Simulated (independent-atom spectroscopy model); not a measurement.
Calculated thin-foil intensities (RBEB ionisation, xraylib yields and rates) for an ideal detector. Only a fixed set of main lines is modelled (Kα, Kβ; from Sc Lℓ, Lη, Lα, Lβ1-4,6,15, Lγ1-3; from Gd Mα and Mβ, which are rough), and Siegbahn partners within 80 eV are merged at their weighted mean. Lines under 0.5 % are left out. Conditions: 100 keV beam, spectrum up to 40 keV.

Question: Every element of the compound shows at least one peak. Which elements are present, and in what ratio?

```
energy (keV)  relative intensity
       0.277                19.0
       0.743                 1.6
       0.851                21.7
       0.868                 6.0
       0.940                 1.2
       1.902                 3.8
       1.996                 1.1
       2.166               100.0
       2.257                35.8
       2.307                85.8
       2.312                0.64
       2.329                 8.1
       2.367                 2.4
       2.462                0.89
       2.464                 5.3
       2.664                 1.2
       7.472                20.4
       8.265                 2.8
      16.521                12.7
      16.615                24.2
      18.617                 6.1
      18.952                0.90
```

In this model the signal per atom, relative to the largest, is 0.380 for the peak at 0.277, 0.870 for the peak at 0.851, 1.00 for the peak at 2.166, 0.858 for the peak at 2.307.

Answer: Nb₄NiC₂S₄. Assignments: 0.277 C Kα1,2, 0.743 Ni Lℓ, 0.851 Ni Lα1,2, 0.868 Ni Lβ1, 0.940 Ni Lβ3,4, 1.902 Nb Lℓ, 1.996 Nb Lη, 2.166 Nb Lα1,2, 2.257 Nb Lβ1, 2.307 S Kα1,2, 2.312 Nb Lβ6, 2.329 Nb Lβ3,4, 2.367 Nb Lβ2,15, 2.462 Nb Lγ1, 2.464 S Kβ1,3, 2.664 Nb Lγ2,3, 7.472 Ni Kα1,2, 8.265 Ni Kβ1,3, 16.521 Nb Kα2, 16.615 Nb Kα1, 18.617 Nb Kβ1,3, 18.952 Nb Kβ2. Intensity over signal per atom gives C 19.0/0.380 ≈ 50, Ni 21.7/0.870 ≈ 25, Nb 100.0/1.00 ≈ 100, S 85.8/0.858 ≈ 100, in the ratio 2 : 1 : 4 : 4.
